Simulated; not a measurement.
A generated cell, not matched to a known phase here, of CuAg$_{3}$I$_{4}$: Pmm2 (No. 25), oP8; a = 4.5458 Å, b = 9.1829 Å, c = 6.5351 Å, α = 90.00°, β = 90.00°, γ = 90.00°; I 2h (0.500, 0.234, 0.735); I 1b (0.000, 0.500, 0.238); I 1a (0.000, 0.000, 0.285); Ag 2g (0.000, 0.238, 0.002); Ag 1d (0.500, 0.500, 0.504); Cu 1c (0.500, 0.000, 0.501). Method: PBE (plane waves to 420 eV, PAW, scalar-relativistic). Element references, the lowest calculated here: I (Cmce), Cu (Fm-3m), Ag (Fm-3m).

Total energies (eV/atom, σ → 0; comparable only within this code, potentials and settings):

```
phase           E (eV/atom)
--------------  -----------
CuAg3I4 (Pmm2)    -7431.292
I (Cmce)          -7512.908
Cu (Fm-3m)        -6625.175
Ag (Fm-3m)        -7590.550
```

### Question
What is the formation energy of this Pmm2 form of CuAg3I4 from the elements?

### Answer
E_f = -7431.292 − [1 × (-6625.175) + 3 × (-7590.550) + 4 × (-7512.908)] / 8 = -0.23 eV/atom (-1.9 eV per formula unit).

A lower structure of this composition may exist.

Static energies, no anion corrections, no zero-point energy. Values are rounded to 0.01 eV/atom. Not shown to be the ambient phase of their composition (a lower form may be missing, and a cell relaxed within its start's symmetry can be a saddle point): CuAg3I4 (Pmm2). Spin-orbit coupling is missing from these energies, which matters for elements this heavy. The compounds carry no spin polarisation.
